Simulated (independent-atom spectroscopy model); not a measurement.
**Hf₂Cu: microprobe k-ratios**

Material: Hf₂Cu, density 12.488 g/cm³ (from a cell in the Crystallography Open Database). Simulated microprobe data: single-scattering Monte Carlo (8000 tracks, Dirac elastic cross sections, Joy-Luo stopping), k-ratios against notional pure-element standards, absorption on the way out, no fluorescence or Coster-Kronig feeding. H to Be give no line.

Beam 20 keV at normal incidence, take-off angle 52.5°.

```
 line  mass share (%)  k-ratio  k / mass fraction  escaping fraction  mean depth (nm)
Hf Lα            84.9    0.821               0.97               0.96              170
Cu Kα            15.1    0.174               1.15               0.96              180
```

Run: 0.36 s of CPU time on 1 thread of Intel(R) Xeon(R) Processor @ 2.60GHz (shared host), peak memory 0.87 GiB. The time includes the standards where they had not yet been cached.
